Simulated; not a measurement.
Input:

ZrO₂:
```cif
data_O8Zr4
_chemical_formula_sum 'Zr4 O8'
_space_group_name_H-M_alt 'Pca21'
_space_group_IT_number 29
_space_group_name_Hall 'P 2c -2ac'
_cell_length_a 5.28672
_cell_length_b 5.07216
_cell_length_c 5.09777
_cell_angle_alpha 90.000
_cell_angle_beta 90.000
_cell_angle_gamma 90.000
loop_
_atom_site_label
_atom_site_type_symbol
_atom_site_symmetry_multiplicity
_atom_site_Wyckoff_symbol
_atom_site_fract_x
_atom_site_fract_y
_atom_site_fract_z
_atom_site_occupancy
Zr1 Zr 4 a 0.46950 0.73358 0.24881 1
O1 O 4 a 0.27079 0.46375 0.00010 1
O2 O 4 a 0.63411 0.06767 0.10710 1
```

This is the r²SCAN-relaxed structure.

All from DFT-r²SCAN with PAW potentials, unless another level is named. Give the gap with spin–orbit coupling.

4.39 eV.

And the HSE06 gap on the r²SCAN cell?

5.51 eV.

What about the hole effective mass?

1.0, 2.0, 14 mₑ (principal values).

Space group Pca2_1. The r²SCAN relaxation kept the symmetry of its start. No spin polarisation was allowed. Spin–orbit coupling is left out wherever it is not named.

Potentials: the earlier of the program's two PAW sets. The files were generated under PBE; for other functionals the program regenerates the frozen cores, and for LDA and PBEsol the local potential too.
